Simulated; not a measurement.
## BaSr under strains and displacements

These are results of DFT PBE, scalar-relativistic, plane waves, PAW, not measurements.

Settings: cutoff 420 eV, Γ-centred mesh 10×10×6 on the computed 2-atom cell, Gaussian smearing of 0.10 eV; no spin polarisation.

Reference cell:

```yaml
crystal:
  lattice:
    - [2.50860, -3.46572, 0.00000]
    - [2.50860, 3.46572, 0.00000]
    - [0.00000, 0.00000, 6.92083]
  atoms:
    - { symbol: Ba, position: [0.00000, 0.00000, 0.00000] }
    - { symbol: Sr, position: [0.50000, 0.50000, 0.50000] }
```

Each variant moves atoms of this cell by the vectors given, if any (Å), and then applies a symmetric strain (tensor components, Cartesian axes). The reference cell isn't relaxed at this level. Energies are per atom at zero smearing, counted from the lowest variant. Pressure is positive in compression.

1. strain (xx yy zz yz xz xy, %) 1.18 2.48 -0.16 -0.54 -4.00 -1.42; moves: Ba1 (-0.070, -0.070, 0.013); Sr2 (0.070, 0.070, -0.013)
2. strain (xx yy zz yz xz xy, %) 1.34 1.61 2.98 -0.46 -0.40 -0.69; moves: Ba1 (0.026, -0.005, -0.015); Sr2 (-0.026, 0.005, 0.015)
3. strain (xx yy zz yz xz xy, %) 1.60 -5.37 -0.35 0.00 0.00 0.00
4. strain (xx yy zz yz xz xy, %) 4.27 2.96 2.58 0.00 0.00 0.00

```
result  ΔE (meV/atom) P (GPa) largest force (eV/Å)
     A            0.0     0.16                  0.00
     B            7.5    -0.78                  0.05
     C           20.2    -1.05                  0.00
     D           20.4    -0.54                  0.10
```

Question: Which variant gave which result?

Answer: A is 3, B is 2, C is 4, D is 1. The pressure falls as the cell grows: from the smallest volume to the largest the variants are 3, 1, 2, 4.

Time and hardware: 4 timed runs behind this (PBE single point; inputs of 2 atoms) took 13 to 96 s of wall time each, on one thread (processor not recorded). Launch command: `dft run input.yaml --threads 1 --pin off --max-ram 1331MiB --backend cpu --events-out ev --progress --plain --runs-dir out`. The program was a development build.
